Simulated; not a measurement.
The start is a generated trial cell of SnO2 in the baddeleyite structure type. The cell and all atomic positions are relaxed at zero pressure with PBE (plane waves to 420 eV, PAW, scalar-relativistic). The first steps use a coarse 4×4×4 k-mesh.

The start:
```
CELL_PARAMETERS angstrom
      5.16429     0.00000     0.00000
      0.00000     5.22555     0.00000
     -0.85517     0.00000     5.26250
ATOMIC_POSITIONS crystal
  Sn 0.27540 0.03950 0.20830
  Sn 0.72460 0.53950 0.29170
  Sn 0.72460 0.96050 0.79170
  Sn 0.27540 0.46050 0.70830
  O  0.07000 0.33170 0.34470
  O  0.93000 0.83170 0.15530
  O  0.93000 0.66830 0.65530
  O  0.07000 0.16830 0.84470
  O  0.44960 0.75690 0.47920
  O  0.55040 0.25690 0.02080
  O  0.55040 0.24310 0.52080
  O  0.44960 0.74310 0.97920
```

Problem. What is the largest force in the starting geometry, and on which atom (counted from 1)?

Solution. 0.84 eV/Å, on Sn1, Sn2, Sn3, Sn4 (atoms numbered as listed).

Problem. How do the shortest distances between atoms change?

Solution. The closest pairs of elements (up to four, under 3.6 Å), start → end: O–Sn 2.06 → 2.06 Å; O–O 2.55 → 2.67 Å; Sn–Sn 3.34 → 3.28 Å.

Problem. Write out the relaxed structure.

Solution. 
```cif
data_O8Sn4
_chemical_formula_sum 'Sn4 O8'
_space_group_name_H-M_alt 'Pbcn'
_space_group_IT_number 60
_space_group_name_Hall '-P 2n 2ab'
_cell_length_a 4.78971
_cell_length_b 5.82365
_cell_length_c 5.30584
_cell_angle_alpha 90.000
_cell_angle_beta 90.000
_cell_angle_gamma 90.000
loop_
_atom_site_label
_atom_site_type_symbol
_atom_site_symmetry_multiplicity
_atom_site_Wyckoff_symbol
_atom_site_fract_x
_atom_site_fract_y
_atom_site_fract_z
_atom_site_occupancy
Sn1 Sn 4 c 0.00000 0.33489 0.25000 1
O1 O 8 d 0.26989 0.10710 0.42185 1
```

Final values are on a 6×5×5 k-mesh of the relaxed cell. No spin polarisation in the result.

The run could not lose the symmetry of its start; a randomly shaken copy of 12 atoms returns to this structure.

The first start was generated by placing the elements on the sites of a structure type. Materials Project lists a structure of SnO2 in the same space group, Pbcn (No. 60); the sites were not compared with it, nor with measured phases. Known forms of SnO2 include space group No. 136.
